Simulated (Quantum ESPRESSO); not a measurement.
Field gradients of CO2 from the PAW reconstruction of the field gradient on a scalar-relativistic PBE ground state (a modified build of Quantum ESPRESSO, JTH datasets), 22.5 Ha, k-mesh 5×5×3 through Γ:

```
CO2
1.0
    5.06931     0.00000     0.00000
    0.00000     5.06931     0.00000
    0.00000     0.00000     7.23203
C O
4 8
Cartesian
  5.04077   0.02854   5.42402
  2.50611   2.50611   0.00000
  0.02854   5.04077   1.80801
  2.56320   2.56320   3.61601
  3.42173   1.76214   3.56300
  0.77251   0.88708   5.37101
  1.64758   3.30717   7.17902
  4.29680   4.18223   1.75500
  0.88708   0.77251   1.86102
  3.30717   1.64758   0.05301
  4.18223   4.29680   5.47703
  1.76214   3.42173   3.66903
```
The cell was made here from a computed Materials Project entry: C1 and its equivalents moved by 0.04 Å along (0.71, -0.71, 0.00), space group kept. The parent is CO2 in P4₁2₁2; whether this form has been observed was not checked. Stability against distortions was not tested.

Vzz is the sum of three terms, each taken along its main axis: the smooth valence density, the ions (nucleus and frozen core) with the augmentation charges of all other spheres, and the all-electron minus smooth density in the atom's own sphere. The split hangs on the datasets.  Cores are frozen. Against all-electron runs on small test molecules, this scheme's |Vzz| missed by +9 % on C, −2 to +6 % on O.

| site | smooth valence density | ions and other spheres | own sphere | Vzz (a.u.) |
|---|---|---|---|---|
| C (atoms 1, 2, 3, 4) | -2.101 | 1.892 | [?] | [?] |
| O (atoms 5, 6, 7, 8, 9, 10, …) | -0.558 | 0.801 | [?] | [?] |

Task: Complete the blanks.

Result: 
- C (atoms 1, 2, 3, 4), own sphere: -0.297
- C (atoms 1, 2, 3, 4), Vzz (a.u.): -0.506
- O (atoms 5, 6, 7, 8, 9, 10, …), own sphere: 0.523
- O (atoms 5, 6, 7, 8, 9, 10, …), Vzz (a.u.): 0.765
